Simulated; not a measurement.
# Layered crystals: stiff sheets, soft stacks

In a layered crystal C₃₃ measures how stiffly the sheets hold together, C₄₄ how easily they slide, and C₁₁/C₃₃ how unlike sound travels along and across them.

The reference row is MoS2. Hexagonal and trigonal crystals, c along the stacking.

Methods, by column: C₁₁, C₃₃, C₄₄: r²SCAN with a dispersion term, elastic tensor; density: r²SCAN, relaxed cell. The D4 dispersion term is added in values of the rows MoSeS (P-6m2, hP6), MoS2, hexagonal BN, Ge2Sb2Te5, ZrS2, GeSb2Te4, Bi2Te3, TiTe2, MoTe2, WS2, graphite, Bi2Se3.

Model: anisotropy = C₁₁/C₃₃; longitudinal speed in the plane = √(C₁₁/ρ); longitudinal speed along c = √(C₃₃/ρ); transverse speed along c = √(C₄₄/ρ).

```
crystal                    C₁₁ (GPa)  C₃₃ (GPa)  C₄₄ (GPa)  density (g/cm³)  C₁₁/C₃₃  in-plane speed (km/s)  cross-plane speed (km/s)  shear speed along c (km/s)
-------------------------  ---------  ---------  ---------  ---------------  -------  ---------------------  ------------------------  --------------------------
MoSeS (P-6m2, hP6)               206       43.5       14.1             5.90      4.7                    5.9                       2.7                        1.55
MoS2 (P6₃/mmc), reference        230       44.1       14.0             4.88      5.2                    6.9                       3.0                        1.69
hexagonal BN                     921       33.2       5.48             2.31       28                   20.0                       3.8                        1.54
Ge2Sb2Te5 (P-3m1)               73.3       27.0       20.2             6.16      2.7                    3.4                       2.1                        1.81
ZrS2 (CdI2 type)                 140       29.2       7.80             3.71      4.8                    6.1                       2.8                        1.45
GeSb2Te4 (R-3m)                 82.3       35.6       20.0             6.29      2.3                    3.6                       2.4                        1.78
Bi2Te3 (R-3m)                   68.1       28.9       17.5             7.53      2.4                    3.0                       2.0                        1.52
TiTe2 (CdI2 type)               81.5       30.1       14.0             6.08      2.7                    3.7                       2.2                        1.52
MoTe2 (P6₃/mmc)                  126       38.4       16.2             7.51      3.3                    4.1                       2.3                        1.47
WS2 (P6₃/mmc)                    253       44.5       14.2             7.53      5.7                    5.8                       2.4                        1.37
graphite                        1090       36.0       3.97             2.26       30                   22.0                       4.0                        1.33
Bi2Se3 (R-3m)                   83.4       31.6       16.1             7.42      2.6                    3.4                       2.1                        1.47
```

Runs started from generated or typed cells of the structure named: MoS2; hexagonal BN; ZrS2; GeSb2Te4; Bi2Te3; TiTe2; graphite; Bi2Se3. No claim is made that these are known or stable phases: MoSeS (P-6m2, hP6). Spin–orbit coupling is left out unless named.

For Ge2Sb2Te5, step by step:

1. anisotropy: 73.3/27.0 = 2.7
2. in-plane speed: √(73.3/6.16) = 3.4 km/s
3. cross-plane speed: √(27.0/6.16) = 2.1 km/s
4. shear speed along c: √(20.2/6.16) = 1.81 km/s

The steps for MoS2:

1. anisotropy: 230/44.1 = 5.2
2. in-plane speed: √(230/4.88) = 6.9 km/s
3. cross-plane speed: √(44.1/4.88) = 3.0 km/s
4. shear speed along c: √(14.0/4.88) = 1.69 km/s

Ranking by anisotropy, highest first: graphite (30 ± 3.7) ≈ hexagonal BN (28 ± 3.4), WS2 (5.7 ± 0.70) ≈ MoS2 (5.2 ± 0.64) ≈ ZrS2 (4.8 ± 0.59) ≈ MoSeS (P-6m2, hP6) (4.7 ± 0.58), MoTe2 (3.3 ± 0.40), Ge2Sb2Te5 (2.7 ± 0.33) ≈ TiTe2 (2.7 ± 0.33) ≈ Bi2Se3 (2.6 ± 0.32) ≈ Bi2Te3 (2.4 ± 0.29) ≈ GeSb2Te4 (2.3 ± 0.28). The ± follows from allowances picked for this note (C₁₁ 5 %, C₃₃ 5 %, 10 % for the model), carried to first order and added in quadrature; ≈ joins neighbours closer than their two ± added in quadrature.

Pareto front for high C₁₁ and low C₄₄: graphite (1090, 3.97). The reference is off the front.

The usual expectation is that C₄₄ rises with C₃₃ (both come from the same contacts between layers). These rows show no such trend (rank correlation −0.26 over 12 rows); without Ge2Sb2Te5 it is −0.03.

C₃₃ and C₄₄ depend strongly on the dispersion correction. Where several phases of a formula are at hand, those over 0.1 eV/atom above the lowest were not drawn (by r²SCAN where it compared them, else by the largest value; a layered or molecular lowest phase counts only with a dispersion term); other phases could lie lower still. The rows are a sample and no shortlist: familiar crystals first, some related and some not, whatever their agreement with measurement; tables with many equal figures were not kept. Limits of the draw: C₄₄ over 0.3 GPa; no unfamiliar magnets, and cubic perovskites only if shown or known to be stable. As a rule kept out of such tables: 4f compounds, open-shell compounds run without a Hubbard term, cells found unstable in the tests at hand, cells close to a higher symmetry, and runs set to a pressure or over 12 % in volume from the crystal's fullest run.
